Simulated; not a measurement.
NaMnCl3 in space group R-3 (No. 148; Na on 6c, Mn on 6c, Cl on 18f) under volume change, the unnamed program at the r²SCAN level (PAW), shape and atoms relaxed at each volume.

```csv
V (Å³/atom),E − E(relaxed) (meV/atom),P (GPa),gap on the k-mesh (eV)
21.115,22.4,3.77,3.29
21.811,9.3,2.28,3.37
22.507,2.2,1.04,3.44
23.203,0.0,0.00,3.49
23.900,1.9,-0.87,3.55
24.596,7.3,-1.57,3.59
25.292,15.4,-2.16,3.62
```

Q: What does a third-order Birch–Murnaghan fit give for V₀, B₀ and B′?

A: V₀ = 23.20 Å³/atom, B₀ = 31.3 GPa, B′ = 5.2.

Q: How does the gap respond to pressure near equilibrium?

A: dE_g/d ln V ≈ 1.8 eV, so dE_g/dP = −(dE_g/d ln V)/B₀ ≈ -58 meV/GPa (for the gap sampled on this mesh).

The workflow started from a Materials Project entry (that database holds measured and hypothetical structures alike); the Crystallography Open Database files this formula in space group No. 148, but the cells were not matched. Whether it is the stable phase at ambient conditions was not checked. The r²SCAN relaxation kept the symmetry of its start; its stability against distortions is not shown here. Spin order of the final state: ferromagnetic, chosen from 4 collinear starts compared on coarse meshes (ties went to the first, and starts can fall back to one state), not a proven ground state. Other orbital occupations within this spin state were not tried. No Hubbard U is applied.

Potentials: the later of the program's two PAW sets.
